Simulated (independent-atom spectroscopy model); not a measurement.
Calculated: angle-resolved photoelectron peak ratio of a uniform film on a substrate, with effective attenuation lengths from TPP-2M inelastic mean free paths (nominal band gaps) corrected for elastic scattering by the single-scattering albedo, Dirac-Hartree-Slater cross sections, magic-angle geometry in the dipole approximation. Angles are from the surface normal. Film SiO₂ (2.15 g/cm³) on SiC (3.21 g/cm³), photon energy 1486.7 eV, peaks O 1s (film) and C 1s (substrate).

Attenuation lengths: 2.61 nm for the film peak in the film, 3.18 nm for the substrate peak in the film and 2.32 nm in the substrate.

Question: The model is R = R∞·[1 − exp(−d/(L_f cos θ))]/exp(−d/(L_s cos θ)), with L_f and L_s the lengths of the film and substrate peaks in the film, and R∞ = 2.957 the ratio of the two bulk signals. How thick is the film?

```
emission angle (°)  film/substrate ratio
                 0                  8.51
                10                  8.74
                20                  9.48
                30                  11.0
                40                  13.9
                45                  16.3
                50                  20.1
                55                  26.2
```

Answer: d = 4.1 nm. At normal emission 1 − exp(−d/L_f) = 0.792 and exp(−d/L_s) = 0.275, which gives R ≈ 8.51.
